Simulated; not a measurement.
CdF₂:
```
CELL_PARAMETERS angstrom
      0.00000     2.70882     2.70882
      2.70882     0.00000     2.70882
      2.70882     2.70882     0.00000
ATOMIC_POSITIONS crystal
  Cd 0.00000 0.00000 0.00000
  F  0.25000 0.25000 0.25000
  F  0.75000 0.75000 0.75000
```

Relaxed with HSE06.

Question: Give charges and volumes of the independent atoms from Bader basins, DFT-HSE06 with PAW potentials.

Answer: 

| atom | Bader charge (e) | Bader volume (Å³) |
|---|---|---|
| Cd1 | +1.56 | 13.7 |
| F2 | -0.78 | 13.0 |

Space group Fm-3m (fluorite). The cell was relaxed with HSE06 under the symmetry of its start.

Potentials: the later of the program's two PAW sets.
